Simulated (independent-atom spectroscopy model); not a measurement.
Photoelectron survey of K₃ScV₂O₈

Material: K₃ScV₂O₈, density 3.028 g/cm³ (from a cell in the Crystallography Open Database). Simulated survey. Each area is atoms × Dirac-Hartree-Slater cross section × dipole angular factor (unpolarised light) × TPP-2M mean free path, with flat transmission and tabulated elemental binding energies, so there are no chemical shifts. The TPP-2M gap parameter is set to 0, which shortens the paths if the solid is an insulator. At this photon energy non-dipole terms are ignored and TPP-2M is extrapolated. Listed are full shells bound by more than 14 eV, with kinetic energy above 150 eV and area above 1 % of the strongest (a doublet is listed only if both partners pass the cuts on binding and kinetic energy, and then whole if its stronger partner passes 1 %); Auger lines and the 2s levels of N, O and F are left out, and shallow levels are bands in real solids.

Conditions: photon energy 9251.7 eV, 54.7° between source and analyser.

```
binding energy (eV)  assignment  relative intensity
               34.8        K 3s                 1.3
               66.3        V 3s                 2.0
              294.6     K 2p3/2                 2.0
              297.3     K 2p1/2                 1.1
              378.6        K 2s                10.2
              398.7    Sc 2p3/2                 1.2
              403.6    Sc 2p1/2                0.64
              498.0       Sc 2s                 4.9
              512.1     V 2p3/2                 4.0
              519.8     V 2p1/2                 2.2
              532.0        O 1s                11.9
              626.7        V 2s                13.4
             3608.4        K 1s               100.0
             4492.0       Sc 1s                41.4
             5465.0        V 1s                93.8
```
